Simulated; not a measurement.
Simulated powder pattern, Ag Kα, λ = 0.560885 Å (kinematic, ideal powder, no thermal factors, no anomalous dispersion; the 30 strongest lines at most, above 1 %, up to 2θ = 30°):

| 2θ (°) | d (Å) | I/Imax (%) |
|---|---|---|
| 10.77 | 2.988 | 20 |
| 12.44 | 2.588 | 100 |
| 17.63 | 1.830 | 80 |
| 20.71 | 1.561 | 12 |
| 21.64 | 1.494 | 30 |
| 25.04 | 1.294 | 14 |
| 27.32 | 1.187 | 5.5 |
| 28.05 | 1.157 | 40 |

The pattern belongs to a structure relaxed with plane-wave PAW PBE.

Question: Which compound is it?
A) NbSi, rock salt
B) MoIr, rock salt
C) RbBr, rock salt
D) CdO, rock salt

Answer: B, MoIr, rock salt

Question: Give the lattice parameters.

Answer: a = 5.176 Å.

Space group Fm-3m (rock salt). The start of the workflow was typed in or built on a structure type; neither database checked (COD, Materials Project) lists it. COD files the formula under space group No. 51. Whether it is the stable phase at ambient conditions was not checked. The PBE relaxation kept the symmetry of its start; whether a distortion lowers the energy is not shown. The run is not spin-polarised. The volume moved by 17 % from the start of the relaxation. Its formation energy is positive at this level, so the cell may be metastable or incomplete. Spin–orbit coupling is left out wherever it is not named.

Potentials: the later of the program's two PAW sets.
